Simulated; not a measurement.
Monolayer HfAs₄Si₂ (MA2Z4 (octahedral core, outer Z over the far inner Z)-type, P-3m1 in the vacuum cell, 7 atoms) under equal strain ε along x and y, atoms relaxed, PBE in a plane-wave PAW code. Strained cells keep size and symmetry, so buckling is not allowed; words on stability below refer to the unstrained layer.

```csv
ε (%),tension xx (N/m)
-4,-7.89
-2,-3.62
0,0.00
2,3.38
4,?
```

**Question.** Fit the shown tensions and predict the withheld one.

**Answer.** A parabola gives σ = 0.06 + 176.0ε + (-556)ε² N/m, whose slope estimates C11 + C12. At ε = 0.04 that is 6.21 N/m. The run itself gave 6.24 N/m.

The layer was typed in or built on a layer type; whether it exists free-standing was not checked. Symmetry was held in the PBE relaxation; its stability against distortions is not shown here. No spin polarisation was allowed. Spin–orbit coupling is left out wherever it is not named.

Potentials: the later of the program's two PAW sets.
